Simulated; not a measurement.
In the unnamed program at the PBE level (PAW), BeGe2O in the trigonal phase (R3m; Be on 3a, O on 3a, Ge on 3a, Ge on 3a) relaxes to a = 3.663 Å, c = 17.171 Å. Ge on 3a has 4 nearest neighbours from 2.41 Å (tetrahedral). Its formation energy from the elements is -0.23 eV/atom, with no fitted shifts.

Electronic character: metallic (no gap).

The start of the workflow was typed in or built on a structure type; neither database checked (COD, Materials Project) lists it. Whether it is the stable phase at ambient conditions was not checked. The cell was relaxed with PBE under the symmetry of its start; its stability against distortions is not shown here. The volume moved by 32 % from the start of the relaxation. The references are the lowest solids computed at this level, not always the standard phases (solids in place of the gases). Scalar-relativistic: spin–orbit coupling is off unless named, which matters more the heavier the elements.

Potentials: the earlier of the program's two PAW sets.
